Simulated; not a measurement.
The relaxed structure here is a generated cell of Zr: the first start was made by placing the elements on the sites of a structure type, and the end was not matched to a known phase here, so it may be hypothetical. Known forms of Zr include space group No. 194.

A relaxed structure of Zr. Method: PBEsol (plane waves to 420 eV, PAW, scalar-relativistic).

```
CELL_PARAMETERS angstrom
      2.97337     0.00000     0.00000
     -1.48669     2.57502     0.00000
      0.00000     0.00000     2.97907
ATOMIC_POSITIONS crystal
  Zr 0.00000 0.00000 0.00000
```

Determine the symmetry and give the standard cell with its independent sites.

Space group P6/mmm (No. 191); a = b = 2.973 Å, c = 2.979 Å, α = β = 90.00°, γ = 120.00°

```json
[
 {"atom": "Zr", "site": "1a", "symmetry": "6/mmm", "x": "0.0000", "y": "0.0000", "z": "0.0000"}
]
```

This is the AFLOW prototype A_hP1_191_a (A_f, as in Sn).

Give the shortest distances between elements (the closest pairs, up to four, under 3.6 Å).

Zr–Zr 2.97 Å.

```json
{
  "volume_per_atom": "22.81 Å³",
  "band_gap": "no gap (metallic)",
  "Density of states at the Fermi level": "about 0.67 states/eV/atom (0.05 eV Fermi–Dirac broadening, 18×18×16 k-mesh)"
}
```

No spin polarisation in the result.

The run could not lose the symmetry of its start: the end is stationary, and may be a saddle point rather than a minimum.

It was reached from a disturbed copy of a Pm-3m (No. 221) cell (simple cubic type), against which it lies -0.52 eV/atom.
